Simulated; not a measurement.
## RbClO₄: the gap against volume

RbClO₄, F-43m, a = 7.646 Å. The structure is a COD entry; whether it is the stable form wasn't checked. The program: PBEsol, PAW, 420 eV, Γ-centred 6×6×6 mesh on 6 atoms, Gaussian smearing 0.02 eV; no spin polarisation. Shape and atoms are relaxed at each volume; x = ln(V/V0) with V0 = 18.623 Å³/atom. The gap is read at the mesh points alone.

```
      x gap y (eV)
-0.0619       5.509
-0.0305           ?
 0.0000       5.393
 0.0296       5.338
 0.0583       5.286
```

**Question.** Fit a straight line to the other rows, give the volume deformation potential of the gap and its pressure coefficient, and predict the missing gap. B0 = 13.6 GPa.

**Answer.** Means x = 0.006500, y = 5.3815; Σ(Δx)² = 0.007938, ΣΔxΔy = -0.01475; the slope is their ratio. y = 5.3936 − 1.8579 x. The slope is the deformation potential a = dE_g/d ln V = -1.86 eV, and dE_g/dP = −a/B0 = 137 meV/GPa. At x = -0.0305 the fit asked for gives 5.450 eV. The run gave 5.450 eV, the same to the digits shown.

Semilocal functionals give gaps under the measured ones; changes of the gap mostly carry over better.

Cost: 5 runs of about 1.2 core-minutes in all, on Intel Xeon Platinum 8124M (Skylake/Cascade Lake) (shared hosts).